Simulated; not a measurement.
AlN (rock salt, Fm-3m) is relaxed with the unnamed program at the r²SCAN level (PAW). What lattice parameters of the conventional cell result?

a = 4.038 Å.

Is it a metal or does it have a gap at this level?

A gap of 5.52 eV, indirect.

This is a known high-pressure phase of the composition, computed here at zero pressure and temperature. The cell was relaxed with r²SCAN under the symmetry of its start; phonons on a q-mesh show no instability.

Potentials: the later of the program's two PAW sets.
